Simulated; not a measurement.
A starting guess for SnO2:

```yaml
crystal:
  lattice:
    - [-2.02846, 2.02846, 5.09874]
    - [2.02846, -2.02846, 5.09874]
    - [2.02846, 2.02846, -5.09874]
  atoms:
    - { symbol: Sn, position: [0.50000, 0.50000, 0.00000] }
    - { symbol: Sn, position: [0.25000, 0.75000, 0.50000] }
    - { symbol: O, position: [0.29190, 0.29190, 0.00000] }
    - { symbol: O, position: [0.04190, 0.54190, 0.50000] }
    - { symbol: O, position: [0.45810, 0.95810, 0.50000] }
    - { symbol: O, position: [0.70810, 0.70810, 0.00000] }
```

**Question.** What pressure and largest force component does plane-wave PAW PBEsol find here?

**Answer.** -4.8 GPa and 0.64 eV/Å.

**Question.** Cell and atoms are relaxed under the start's symmetry. What changes?

**Answer.** The volume shrinks by 1.7 % and the energy changes by -14 meV/atom; space group I4_1/amd. Structure at the end of this first relaxation, on an 8×8×8 k-mesh:
```yaml
crystal:
  lattice:
    - [-2.00585, 2.00585, 5.12399]
    - [2.00585, -2.00585, 5.12399]
    - [2.00585, 2.00585, -5.12399]
  atoms:
    - { symbol: Sn, position: [0.50000, 0.50000, 0.00000] }
    - { symbol: Sn, position: [0.25000, 0.75000, 0.50000] }
    - { symbol: O, position: [0.29708, 0.29708, 0.00000] }
    - { symbol: O, position: [0.04708, 0.54708, 0.50000] }
    - { symbol: O, position: [0.45292, 0.95292, 0.50000] }
    - { symbol: O, position: [0.70292, 0.70292, 0.00000] }
```

The cell is a constructed one: a structure type filled with these elements; the Crystallography Open Database copy checked does not list it. It is not the phase usual at ambient conditions (space group No. 136). The PBEsol relaxation kept the symmetry of its start; whether a distortion lowers the energy is not shown. Scalar-relativistic: spin–orbit coupling is off unless named, which matters more the heavier the elements.

Potentials: the later of the program's two PAW sets.
